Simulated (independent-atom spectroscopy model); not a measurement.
Model calculation of the angle-resolved photoelectron peak ratio of a uniform film on a substrate, with effective attenuation lengths from TPP-2M inelastic mean free paths (nominal band gaps) corrected for elastic scattering by the single-scattering albedo, Dirac-Hartree-Slater cross sections, magic-angle geometry in the dipole approximation. Angles are from the surface normal. Film HfO₂ (9.54 g/cm³) on SiO₂ (2.2 g/cm³), photon energy 9251.7 eV, peaks Hf 3p3/2 (film) and Si 1s (substrate).

Attenuation lengths: 7.35 nm for the film peak in the film, 7.60 nm for the substrate peak in the film and 15.2 nm in the substrate.

Q: The model is R = R∞·[1 − exp(−d/(L_f cos θ))]/exp(−d/(L_s cos θ)), with L_f and L_s the lengths of the film and substrate peaks in the film, and R∞ = 2.640 the ratio of the two bulk signals. How thick is the film?

```
emission angle (°)  film/substrate ratio
                 0                 0.346
                10                 0.352
                20                 0.370
                30                 0.404
                40                 0.460
                45                 0.502
                50                 0.557
                55                 0.631
```

A: d = 0.91 nm. At normal emission 1 − exp(−d/L_f) = 0.116 and exp(−d/L_s) = 0.887, which gives R ≈ 0.346.
